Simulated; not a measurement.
SnS:
```xyz
8
Lattice="11.3455 0.0000 0.0000 0.0000 3.9561 0.0000 0.0000 0.0000 4.5535" Properties=species:S:1:pos:R:3 pbc="T T T"
Sn     7.0441     0.9890     1.6593
Sn     4.3014     2.9671     2.8943
Sn     9.9741     2.9671     3.9360
Sn     1.3714     0.9890     0.6175
S      3.9486     0.9890     0.0560
S      7.3968     2.9671     4.4975
S      1.7241     2.9671     2.3328
S      9.6214     0.9890     2.2208
```

Relaxed with r²SCAN. Special points in fractions of this cell's reciprocal vectors: Γ (0.000, 0.000, 0.000); X (0.500, 0.000, 0.000); S (0.500, 0.500, 0.000); Y (0.000, 0.500, 0.000); Z (0.000, 0.000, 0.500); U (0.500, 0.000, 0.500); R (0.500, 0.500, 0.500); T (0.000, 0.500, 0.500).

### Question
List the band energies nearest the valence-band maximum at these points for the unnamed program at the r²SCAN level (PAW).

### Answer
In eV from the valence-band maximum; about four levels below and three above (degenerate sets whole), none deeper than 8.9 eV; points with the same levels are listed once.

```
k                    below                above
-  -----------------------  -------------------
Γ  -1.94 -0.98 -0.92 -0.33       1.44 2.97 3.13
X  -2.11 -2.11 -0.55 -0.55  2.75 2.75 2.93 2.93
S  -1.26 -1.26 -1.26 -1.26  1.92 1.92 1.92 1.92
Y  -1.22 -1.22 -1.03 -1.03  1.68 1.68 1.79 1.79
Z  -1.04 -1.04 -0.04 -0.04  1.89 1.89 2.38 2.38
U  -0.90 -0.90 -0.04 -0.04  1.90 1.90 2.36 2.36
R  -1.54 -1.54 -1.54 -1.54  2.98 2.98 2.98 2.98
T  -2.21 -2.21 -1.32 -1.32  3.10 3.10 3.16 3.16
```

Space group Pnma. Symmetry was held in the r²SCAN relaxation. A crystal of weakly bound layers computed without a dispersion correction: the cell and the soft elastic constants depend strongly on that. Spin–orbit coupling is left out wherever it is not named.

Potentials: the earlier of the program's two PAW sets.
